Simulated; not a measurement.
**CdSiP2 (chalcopyrite), energy against volume**

CdSiP$_{2}$ (chalcopyrite)

Space group I-42d (No. 122); a = b = 5.7239 Å, c = 10.5825 Å, α = β = γ = 90.00°

| atom | site | symmetry | x | y | z |
|---|---|---|---|---|---|
| Cd | 4a | -4.. | 0.0000 | 0.0000 | 0.0000 |
| Si | 4b | -4.. | 0.0000 | 0.0000 | 0.5000 |
| P | 8d | .2. | 0.2500 | 0.2044 | 0.3750 |
(The calculation used a cell of 8 atoms; values per cell refer to that cell.)

Equation-of-state scan: isotropic scaling of the cell above, V₀ being its volume. The atoms relax within the cell's symmetry.

All values below come from PBE (plane waves to 420 eV, PAW, scalar-relativistic). k mesh 8×8×8 (Γ-centred), Fermi-Dirac smearing 0.05 eV. Energies are smeared free energies. Compression counts positive. With the shape held, the modulus is that of even scaling; a crystal free to change shape is softer. CdSiP2 was relaxed with its symmetry unable to fall. Relaxed CdSiP2 has the space group of a phase filed in the COD or a table of measured cells, and wasn't matched to it further. The zero of ΔE is the relaxed starting cell.

```tsv
V/V₀	ΔE (eV/atom)	P (GPa)
0.900	0.0613	10.0
0.920	0.0376	7.5
0.940	0.0203	5.3
0.960	0.0087	3.3
0.980	0.0021	1.6
1.000	0.0000	0.0
1.020	0.0020	-1.4
1.040	0.0075	-2.7
1.060	0.0164	-3.8
1.080	0.0280	-4.8
1.100	0.0423	-5.7
```

Derived quantities:

```
Quantity                                                                       Value
---------------------------------------------------------------------  -------------
Pressure at the smallest volume                                             10.0 GPa
Energy cost of the largest compression                                 61.3 meV/atom
Energy cost of the largest expansion                                   42.3 meV/atom
Bulk modulus at fixed cell shape B₀ (third-order Birch-Murnaghan fit)       74.6 GPa
Pressure derivative B₀′ (fit)                                                    4.6
Equilibrium volume of the fit                                          21.67 Å³/atom
Pressure for 5 % compression (fit)                                           4.3 GPa
```

(Under strain, the slope of the energy per volume gives the stress and its curvature an elastic modulus.)
